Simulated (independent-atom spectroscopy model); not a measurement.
**X-ray reflectivity of Si₃N₄ / Si**

Calculated: specular X-ray reflectivity by Parratt recursion with Névot-Croce roughness and Henke factors; no beam divergence or background; θ is the grazing angle of incidence, not 2θ. Photon energy 17479.3 eV; layers from the top.

```tsv
layer	density (g/cm³)	thickness (nm)	roughness of its top (nm)
Si₃N₄	3.14	1.83	0.61
Si	2.33	substrate	0.61
```

(θ (°), log₁₀ R): (0.100, -0.02), (0.150, -1.55), (0.200, -2.13), (0.250, -2.52), (0.300, -2.84), (0.350, -3.12), (0.400, -3.38), (0.450, -3.62), (0.500, -3.86), (0.550, -4.10), (0.600, -4.35), (0.650, -4.60), (0.700, -4.86), (0.750, -5.13), (0.800, -5.42), (0.850, -5.71), (0.900, -6.01), (0.950, -6.32), (1.000, -6.62), (1.050, -6.92), (1.100, -7.19), (1.150, -7.43), (1.200, -7.65), (1.250, -7.86), (1.300, -8.05), (1.350, -8.26), (1.400, -8.47), (1.450, -8.70), (1.500, -8.94)

The reflectivity stays below one half from 0.15° on. Away from its ends the grid shows no minima deeper than 0.02 in log₁₀ R, and log₁₀ R is -8.9 at 1.5°.
